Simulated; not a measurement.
### Question
Each is relaxed and computed with plane-wave PAW PBE. Which is the only metal?
A) GaP, zinc blende
B) TiP, CsCl type
C) BP, Pm-3n (B on 6d, P on 6c)
D) TiO2, anatase

### Answer
B, TiP, CsCl type. TiP: metal; TiO2: gap 2.13 eV (indirect); GaP: gap 1.58 eV (direct in this PBE run, whereas real GaP has an indirect gap); BP: gap 0.63 eV (indirect). Constructed cells (a structure type filled with these elements, in neither database checked): TiP, CsCl type. Typed or built starts, not in the databases checked: BP, Pm-3n (B on 6d, P on 6c). Not the usual ambient phase: BP, Pm-3n (B on 6d, P on 6c). All cells were relaxed under the symmetry of their starts (and spin orders); stability against distortions was not tested throughout. Rows with no word on spin ran without spin polarisation. Scalar-relativistic: spin–orbit coupling is off unless named, which matters more the heavier the elements.

Potentials: the earlier of the program's two PAW sets.
